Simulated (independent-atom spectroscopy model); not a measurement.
Simulated survey. Each area is atoms × Dirac-Hartree-Slater cross section × dipole angular factor (unpolarised light) × TPP-2M mean free path, with flat transmission and tabulated elemental binding energies, so there are no chemical shifts. The TPP-2M gap parameter is set to 0, which shortens the paths if the solid is an insulator. At this photon energy non-dipole terms are ignored and TPP-2M is extrapolated. Listed are full shells bound by more than 14 eV, with kinetic energy above 150 eV and area above 1 % of the strongest (a doublet is listed only if both partners pass the cuts on binding and kinetic energy, and then whole if its stronger partner passes 1 %); Auger lines and the 2s levels of N, O and F are left out, and shallow levels are bands in real solids. Conditions: photon energy 2984.3 eV, 54.7° between source and analyser; density 19.842 g/cm³.

Question: Which composition gives this spectrum?

| binding energy (eV) | relative intensity |
| --- | --- |
| 51.7 | 4.6 |
| 65.3 | 2.3 |
| 71.2 | 12.0 |
| 74.5 | 9.6 |
| 101.7 | 2.1 |
| 314.6 | 35.5 |
| 331.6 | 25.4 |
| 453.8 | 1.0 |
| 460.2 | 0.52 |
| 519.4 | 23.8 |
| 560.9 | 1.2 |
| 609.1 | 10.7 |
| 725.4 | 8.3 |
| 2122.0 | 100.0 |
| 2202.0 | 66.5 |

In this model the signal per atom, relative to the largest, is 1.00 for the peak at 2122.0, 0.0980 for the peak at 560.9.

A. Ti₃Pt
B. Ti₃Pt₅
C. TiPt₃
D. TiPt₈

Answer: D. Assignments: 51.7 Pt 5p3/2, 65.3 Pt 5p1/2, 71.2 Pt 4f7/2, 74.5 Pt 4f5/2, 101.7 Pt 5s, 314.6 Pt 4d5/2, 331.6 Pt 4d3/2, 453.8 Ti 2p3/2, 460.2 Ti 2p1/2, 519.4 Pt 4p3/2, 560.9 Ti 2s, 609.1 Pt 4p1/2, 725.4 Pt 4s, 2122.0 Pt 3d5/2, 2202.0 Pt 3d3/2. Intensity over signal per atom gives Pt 100.0/1.00 ≈ 100, Ti 1.2/0.0980 ≈ 12, in the ratio 8 : 1.
